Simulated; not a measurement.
## Co, one geometry under several settings

Structure: Co in a typed cell, space group P6_3/mmc, 2 atoms, 9.88 Å³ an atom.

```
Co
1.0
     2.41337    0.00000    0.00000
    -1.20668    2.09004    0.00000
     0.00000    0.00000    3.91738
Co
2
Direct
  0.33333 0.66667 0.25000
  0.66667 0.33333 0.75000
```

Calculated by all-electron full-potential LAPW: PBE, scalar-relativistic, point nuclei, basis target 0.25 meV an atom. Sampling: 12×12×7 Γ-centred k-points, Fermi–Dirac smearing of 0.0612 eV. Collinear spin, started from 1.8, 1.8 μB on the atoms as listed. A denser mesh would move the values somewhat. The magnetic state is the lowest met from this start; another order may lie lower. Atoms are numbered as listed.

(1) What stress does this run give? Where do the moments end?

(2) Switch to Dirac core shells (Co 2p) and a basis target of 0.025 meV, geometry and mesh held. What moves?

Results:

(1) 
All forces vanish by symmetry or stay under 0.004 eV/Å.

Pressure 24.66 GPa; stress xx yy zz yz xz xy (GPa, compression positive): 25.31 25.31 23.36 0.00 0.00 0.00.

Absolute spin moment 3.31 μB a cell, net 3.03; in the spheres Co1 1.56, Co2 1.56.

(2) The pressure goes from 24.66 to 24.67 GPa (+0.005). Absolute spin moment 3.31 μB a cell, net 3.03; in the spheres Co1 1.56, Co2 1.56.

Timing: of two timed runs behind this (PBE single point; inputs of 2 atoms), the shorter took 40 s of wall time and the longer 95 s, on one thread (processor not recorded). Launch command: `dft run in.yaml --backend cpu --pin off --plain --threads 1 --events-out e.ndjson --runs-dir o`. The hosts were shared with other jobs. The program was a development build.
